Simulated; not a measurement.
Starting cell, SnSb (rock salt):

```yaml
crystal:
  lattice:
    - [0.00000, 6.03915, 6.03915]
    - [3.01957, 0.00000, 3.01957]
    - [3.01957, 3.01957, 0.00000]
  atoms:
    - { symbol: Sn, position: [0.25000, 0.50000, 0.50000] }
    - { symbol: Sn, position: [0.75000, 0.50000, 0.50000] }
    - { symbol: Sb, position: [0.00000, 0.00000, 0.00000] }
    - { symbol: Sb, position: [0.50000, 0.00000, 0.00000] }
```

The atoms are displaced by Q × the pattern below (from a DFPT mode at L = (0.5, 0.0, 0.0), largest move 1; Q in Å), at fixed cell. (q is in reciprocal vectors of the primitive cell; the cell shown is doubled to hold the pattern.)

```json
[
 {"atom": "Sb3", "x": "0.577", "y": "-0.577", "z": "-0.577"},
 {"atom": "Sb4", "x": "-0.577", "y": "0.577", "z": "0.577"}
]
```

Atoms not listed stay in place.

The numbers are results of LDA (plane waves to 420 eV, PAW, scalar-relativistic), not measurements. k mesh 13×13×13 (Γ-centred), Fermi-Dirac smearing 0.05 eV. E stands for the smeared free energy. With partly filled bands, energies and forces of such displacements shift with the k mesh and the smearing. SnSb was relaxed with its symmetry unable to fall. Spin-orbit coupling is left out, though Sb is heavy. The zero of ΔE is the undisplaced structure. The last digit holds for this mesh only.

| Q (Å) | ΔE (meV/cell) |
|---|---|
| -0.180 | 207.5 |
| -0.150 | withheld |
| -0.120 | 91.6 |
| -0.090 | 51.4 |
| -0.060 | 22.8 |
| -0.030 | 5.7 |
| 0.000 | 0.0 |
| 0.030 | 5.7 |
| 0.060 | 22.8 |
| 0.090 | 51.4 |
| 0.120 | 91.6 |
| 0.150 | withheld |
| 0.180 | 207.5 |

Q: Fit an even polynomial form (powers 2, 4) to the given rows and predict ΔE at Q = 0.150.

A: Least squares on the 11 given rows: ΔE = (6326)·Q² + (2410)·Q⁴, in meV/cell with Q in Å; root-mean-square residual 0.01 meV/cell. At 0.150 the fit gives 143.6 meV/cell; the calculation gives 143.6 meV/cell, the same to the digits shown. The quadratic term alone would give 142.3 meV/cell.

(A displaced cell: forces are minus the slopes of the energy, force constants its curvatures, and phonons follow from these.)
